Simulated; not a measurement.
## Be$_{2}$B: vacancy hop by nudged elastic band

Run with:

```bash
dft run input.yaml --threads 4 --pin off --max-ram 8192MiB --backend cpu --events-out ev --progress --plain --runs-dir out
```

The input file (plane waves):

```yaml
crystal:
  lattice:
    - [0.0, 4.67934, 4.67934]
    - [4.67934, 0.0, 4.67934]
    - [4.67934, 4.67934, 0.0]
  atoms:
    - { symbol: Be, position: [0.13012435, 0.1246047, 0.11959952] }
    - { symbol: Be, position: [0.37788804, 0.37022425, 0.37268688] }
    - { symbol: B, position: [-0.00114065, 0.00379057, -0.00720553] }
    - { symbol: Be, position: [0.12487148, 0.12572615, 0.62235036] }
    - { symbol: Be, position: [0.38317815, 0.37036753, 0.87605133] }
    - { symbol: B, position: [-0.00575928, 0.00282105, 0.50277161] }
    - { symbol: Be, position: [0.12205907, 0.62365648, 0.12710675] }
    - { symbol: Be, position: [0.37291624, 0.87558451, 0.37276875] }
    - { symbol: B, position: [0.00911332, 0.4906315, -0.00506935] }
    - { symbol: Be, position: [0.12640465, 0.62575823, 0.62354021] }
    - { symbol: Be, position: [0.37224942, 0.87535161, 0.88151543] }
    - { symbol: B, position: [-0.00182077, 0.49903183, 0.50263358] }
    - { symbol: Be, position: [0.63138228, 0.12275363, 0.11855959] }
    - { symbol: Be, position: [0.87513026, 0.37051934, 0.37359748] }
    - { symbol: Be, position: [0.62904316, 0.12048857, 0.62438496] }
    - { symbol: Be, position: [0.87636747, 0.36990716, 0.88051691] }
    - { symbol: B, position: [0.50281942, 0.00843863, 0.49360658] }
    - { symbol: Be, position: [0.62347568, 0.6286766, 0.11870947] }
    - { symbol: Be, position: [0.87569642, 0.8726063, 0.3767] }
    - { symbol: B, position: [0.50170425, 0.5005466, -0.00316463] }
    - { symbol: Be, position: [0.63152886, 0.62638984, 0.62071086] }
    - { symbol: Be, position: [0.87942937, 0.87307209, 0.87424801] }
    - { symbol: B, position: [0.50150871, 0.49931178, 0.5012449] }
kpoints:
  mp_grid: { grid: [3, 3, 3] }
magnetization:
  spin_polarized: false
scf:
  occupations: { method: fermi_dirac, width: 0.05 }
hamiltonian:
  pseudopotentials: { kind: paw }
  xc: pbe
basis:
  ecutwfc: 420
neb:
  images: 3
  relax_end_points: true
  climbing: true
  f_tol: 0.05
  max_iterations: 40
  order_check: false
  final_atoms:
    - { symbol: Be, position: [0.13012435, 0.1246047, 0.11959952] }
    - { symbol: Be, position: [0.37788804, 0.37022425, 0.37268688] }
    - { symbol: B, position: [-0.00114065, 0.00379057, -0.00720553] }
    - { symbol: Be, position: [0.12487148, 0.12572615, 0.62235036] }
    - { symbol: Be, position: [0.38317815, 0.37036753, 0.87605133] }
    - { symbol: B, position: [-0.00575928, 0.00282105, 0.50277161] }
    - { symbol: Be, position: [0.12205907, 0.62365648, 0.12710675] }
    - { symbol: Be, position: [0.37291624, 0.87558451, 0.37276875] }
    - { symbol: B, position: [0.00911332, 0.4906315, -0.00506935] }
    - { symbol: Be, position: [0.12640465, 0.62575823, 0.62354021] }
    - { symbol: Be, position: [0.37224942, 0.87535161, 0.88151543] }
    - { symbol: B, position: [-0.00182077, 0.49903183, 0.50263358] }
    - { symbol: Be, position: [0.63138228, 0.12275363, 0.11855959] }
    - { symbol: Be, position: [0.87513026, 0.37051934, 0.37359748] }
    - { symbol: Be, position: [0.62904316, 0.12048857, 0.62438496] }
    - { symbol: Be, position: [0.87636747, 0.36990716, 0.88051691] }
    - { symbol: B, position: [0.50281942, 0.00843863, 0.49360658] }
    - { symbol: Be, position: [0.62347568, 0.6286766, 0.11870947] }
    - { symbol: Be, position: [0.87569642, 0.8726063, 0.3767] }
    - { symbol: B, position: [0.49625892, 0.9972464, 0.00745583] }
    - { symbol: Be, position: [0.63152886, 0.62638984, 0.62071086] }
    - { symbol: Be, position: [0.87942937, 0.87307209, 0.87424801] }
    - { symbol: B, position: [0.50150871, 0.49931178, 0.5012449] }
```

Origin of the cell: a database entry, scaled a little.

The cell is 2×2×2 cells of Be2B with one B taken out; atom 20 (B) hops into the empty site, 3.31 Å away before the end points are relaxed. All atoms were shaken by about 0.02 Å first.

Output (shortened):

```
SCF iter   1: F=—  HF=-2572.962301 eV  Δρ=3.33e-3  dr2=5.10e-2  defer=128
SCF iter   2: F=—  HF=-2572.953577 eV  Δρ=1.60e-3  dr2=9.98e-3  defer=206
SCF iter   3: F=—  HF=-2572.951206 eV  Δρ=5.33e-4  dr2=1.30e-3  defer=206
SCF iter   4: F=—  HF=-2572.950827 eV  Δρ=8.81e-5  dr2=2.54e-5  defer=206
SCF iter   5: F=—  HF=-2572.950726 eV  Δρ=3.13e-5  dr2=2.82e-6  defer=206
SCF iter   6: F=—  HF=-2572.950726 eV  Δρ=8.85e-6  dr2=3.40e-7  defer=206
SCF iter   7: F=-2572.950726 eV  HF=-2572.950726 eV  Δρ=2.41e-6  dr2=2.50e-8
NEB iter   1: max|band force component| = 1.747e1 eV/Å  barrier→ = 9.4264 eV  barrier← = 9.4264 eV  Δτ_max = 0.1996 Å  (38 SCF iters)
NEB iter   2: max|band force component| = 6.254e0 eV/Å  barrier→ = 4.7045 eV  barrier← = 4.7045 eV  Δτ_max = 0.1156 Å  (23 SCF iters)
NEB iter   3: max|band force component| = 2.344e0 eV/Å  barrier→ = 3.6663 eV  barrier← = 3.6662 eV  Δτ_max = 0.0695 Å  (21 SCF iters)
NEB iter   4: max|band force component| = 6.233e-1 eV/Å  barrier→ = 3.4567 eV  barrier← = 3.4566 eV  Δτ_max = 0.0222 Å  (21 SCF iters)
NEB iter   5: max|band force component| = 1.088e-1 eV/Å  barrier→ = 3.4398 eV  barrier← = 3.4397 eV  CI = image 2  Δτ_max = 0.0063 Å  (18 SCF iters)
NEB iter   6: max|band force component| = 2.954e-2 eV/Å  barrier→ = 3.4384 eV  barrier← = 3.4384 eV  CI = image 2  Δτ_max = 0.0000 Å  (15 SCF iters)
Error: NEB band stopped at iteration 6: every band force meets `neb.f_tol`, and the climbing image, 3.44 eV above the higher end point, is dissociated in a way that neither end point is, and […]
  atom  22  Be     0.120539    -0.170540    -0.294761
  atom  23  B     -0.111239    -0.089519    -0.063345
  max |Σ_I F_I| component: 6.19e-6 eV/Å
  k-point 0: bands = ["-5.0014", "-2.2378", "-2.2371", "-1.8762", "-1.6578", "-1.2866", "-0.9881", "-0.9324", "-0.3410", "0.0203", "0.1015", "1.4162", "1.4323", "1.5204", "2.8878", "3.5943", […]
  k-point 1: bands = ["-4.6226", "-3.3887", "-2.1999", "-1.9631", "-1.9231", "-1.7879", "-1.3182", "-0.2148", "0.4640", "0.7279", "0.9696", "1.7745", "2.1429", "2.3888", "2.5632", "2.8249", " […]
  k-point 2: bands = ["-4.6027", "-3.4354", "-2.1596", "-2.0937", "-1.9445", "-1.7365", "-1.2261", "-0.1224", "0.4876", "0.7985", "0.8690", "1.6502", "2.2309", "2.3581", "2.6266", "2.7139", " […]
  k-point 13: bands = ["-4.0247", "-3.6411", "-3.3752", "-2.3805", "-2.1416", "-1.3021", "-0.9243", "0.5132", "0.9143", "0.9817", "1.2933", "1.9816", "2.5139", "2.5973", "2.8704", "3.0759", " […]
Error: NEB band stopped at iteration 6: every band force meets `neb.f_tol`, and the climbing image, 3.44 eV above the higher end point, is dissociated in a way that neither end point is, and […]
```


Caveats: the k mesh is coarse if the cell is a metal; a small cell with a neutral vacancy and no spin, whose shape can make like sites unlike; the cell is held at a rescaled volume, and strain moves barriers; the hop was drawn among near neighbours and need not be the easiest path; few images and a loose tolerance, and neither the top nor the ends were tested for their order.

It ran for 5.8 min on 4 threads of AMD EPYC 7571 (shared host), peak memory 1.2 GiB, from the program's own first density.
